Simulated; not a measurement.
How hard is it to compress?

Candidates compared on computed values. Bulk modulus and its pressure derivative give the pressure that a small compression needs; a soft, simple solid makes a sensitive pressure gauge, a stiff one a good anvil or seat.

The yardstick is fcc Au. Hydrostatic compression by 2 % of the volume (V₀/V = 1.0204), no change of phase.

### Data

Computed with a plane-wave PAW program. B₀, B₀′: r²SCAN, Birch–Murnaghan fit of energy against volume; volume per atom: r²SCAN, relaxed cell.

Model: linear estimate = B₀ × compression; P = (B₀/B₀′)[(V₀/V)^B₀′ − 1]; modulus under load = B₀ + B₀′P; relative pressure = P/P_ref.

```tsv
crystal	B₀ (GPa)	B₀′	V (Å³/atom)	linear estimate (GPa)	Murnaghan pressure (GPa)	modulus there (GPa)	pressure (relative)
ScNi2Si2 (I4/mmm, tI10)	153	4.3	13.71	3.1	3.228	167	0.98
NbZn3 (Cu3Au type)	136	4.6	14.85	2.7	2.878	149	0.88
fcc Au, reference	153	5.9	17.53	3.1	3.281	172	1.00
CaSi (Cmcm, oS8)	56.2	4.3	23.71	1.1	1.186	61.3	0.36
LuAl2Ge2 (P-3m1, hP5)	80.4	4.4	19.96	1.6	1.698	87.9	0.52
YAl2Ge2 (P-3m1, hP5)	78.4	4.3	20.70	1.6	1.654	85.5	0.50
Lu2AlSi2 (Immm, oI10)	97.5	4.5	18.87	2.0	2.061	107	0.63
```

Runs started from generated or typed cells of the structure named: fcc Au. Not checked to be the ambient phase: ScNi2Si2 (I4/mmm, tI10); NbZn3 (Cu3Au type); CaSi (Cmcm, oS8); LuAl2Ge2 (P-3m1, hP5); YAl2Ge2 (P-3m1, hP5); Lu2AlSi2 (Immm, oI10). Run without spin polarisation: ScNi2Si2 (I4/mmm, tI10). Spin–orbit coupling is left out unless named.

### Worked example

Arithmetic for Lu2AlSi2 (Immm, oI10):

- linear estimate: 97.5 × 2/100 = 2.0 GPa
- P = (97.5/4.5) × (1.0204^4.5 − 1) = 2.061 GPa
- modulus there: 97.5 + 4.5 × 2.061 = 107 GPa
- relative pressure: 2.061/3.281 = 0.63

The steps for fcc Au:

linear estimate: 153 × 2/100 = 3.1 GPa; P = (153/5.9) × (1.0204^5.9 − 1) = 3.281 GPa; modulus there: 153 + 5.9 × 3.281 = 172 GPa.

### Result

By relative pressure (highest first): fcc Au (1.00 ± 0.050) ≈ ScNi2Si2 (I4/mmm, tI10) (0.98 ± 0.049), NbZn3 (Cu3Au type) (0.88 ± 0.044), Lu2AlSi2 (Immm, oI10) (0.63 ± 0.032), LuAl2Ge2 (P-3m1, hP5) (0.52 ± 0.026) ≈ YAl2Ge2 (P-3m1, hP5) (0.50 ± 0.025), CaSi (Cmcm, oS8) (0.36 ± 0.018). The ± follows from allowances picked for this note (B₀ 5 %, B₀′ 0.4), carried to first order and added in quadrature, each row's own inputs moving alone; ≈ joins neighbours closer than their two ± added in quadrature.

B₀ falls with volume per atom in these rows (rank correlation −0.94 over 7 rows). The usual reason: a modulus is an energy per volume, so compact lattices are stiff.

### Caveats

B₀′ is the least certain number of such a fit, often by half a unit. Where several phases of a formula are at hand, those over 0.1 eV/atom above the lowest were not drawn (by r²SCAN where it compared them, else by the largest value; a layered or molecular lowest phase counts only with a dispersion term); other phases could lie lower still. The rows are a sample and no shortlist: familiar crystals first, some related and some not, whatever their agreement with measurement; tables with many equal figures were not kept. Limits of the draw: no layered crystals, B₀′ of 2 to 8; no unfamiliar magnets, and cubic perovskites only if shown or known to be stable. As a rule kept out of such tables: 4f compounds, open-shell compounds run without a Hubbard term, cells found unstable in the tests at hand, cells close to a higher symmetry, and runs set to a pressure or over 12 % in volume from the crystal's fullest run.
